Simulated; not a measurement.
CuCl:
```
CELL_PARAMETERS angstrom
      0.00000     2.67873     2.67873
      2.67873     0.00000     2.67873
      2.67873     2.67873     0.00000
ATOMIC_POSITIONS crystal
  Cu 0.00000 0.00000 0.00000
  Cl 0.75000 0.75000 0.75000
```

This is the r²SCAN-relaxed structure.

Q: All from the unnamed program at the r²SCAN level (PAW), unless another level is named. Estimate the zero-point energy.

A: 25.7 meV/atom.

Q: And the bulk modulus (Birch–Murnaghan fit)?

A: 56.8 GPa.

Q: Give the highest zone-centre frequency (without LO–TO term).

A: 156 cm^-1.

Q: Next, the vibrational entropy at 300 K?

A: 42.7 J/(K·mol of atoms).

Space group F-43m (zinc blende). The cell was relaxed with r²SCAN under the symmetry of its start; phonons on a q-mesh show no instability. The run is not spin-polarised.

Potentials: the later of the program's two PAW sets.
